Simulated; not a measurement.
Relaxed-ion elastic tensor of MgSe (wurtzite, space group No. 186) in GPa (Voigt order), plane-wave PAW LDA; density 3.39 g/cm³, 25.30 Å³ per atom.

```
73.0  43.6  37.8   0.0   0.0   0.0
43.6  73.0  37.8   0.0   0.0   0.0
37.8  37.8  72.6   0.0   0.0   0.0
 0.0   0.0   0.0  14.1   0.0   0.0
 0.0   0.0   0.0   0.0  14.1   0.0
 0.0   0.0   0.0   0.0   0.0  14.7
```

Problem. Is the crystal mechanically stable?

Solution. Yes: the smallest eigenvalue of C is 14.1 GPa.

Problem. Work out the Voigt, Reuss and Hill averages.

Solution. K_V = 50.8, K_R = 50.7, K_H = 50.8; G_V = 15.2, G_R = 15.0, G_H = 15.1 GPa.

Problem. Give Young's modulus, Poisson's ratio, Pugh's ratio and the universal anisotropy index.

Solution. E = 9KG/(3K + G) = 41.3 GPa; ν = 0.36; K/G = 3.36 (ductile by the Pugh limit of 1.75); A_U = 5G_V/G_R + K_V/K_R − 6 = 0.05.

Problem. Estimate the sound speeds and the Debye temperature.

Solution. v_l = √((K + 4G/3)/ρ) = 4570 m/s, v_t = √(G/ρ) = 2110 m/s, mean 2380 m/s; Θ = (h/k)(3n/4πV)^(1/3) v_m = 241 K.

Problem. Solve the Christoffel equation for the three sound speeds along x, y, z.

Solution. Eigenvalues of C_ijkl n_j n_l equal ρv² (piezoelectric stiffening left out). In km/s, slowest first: x 2.04, 2.08, 4.64; y 2.04, 2.08, 4.64; z 2.04, 2.04, 4.63.

Problem. How much does each axis shrink under pressure?

Solution. Linear compressibilities β_i = Σ_j S_ij (j = 1 to 3): x 6.2, y 6.2, z 7.3 per TPa.

Space group P6_3mc (wurtzite). The workflow started from a Materials Project entry (that database holds measured and hypothetical structures alike); the Crystallography Open Database copy checked does not list it. COD files the formula under space group No. 225, so this cell is another polymorph or a model. Its standing as an ambient phase is unchecked. The cell was relaxed with LDA under the symmetry of its start; phonons on a q-mesh show no instability.

Potentials: the later of the program's two PAW sets.
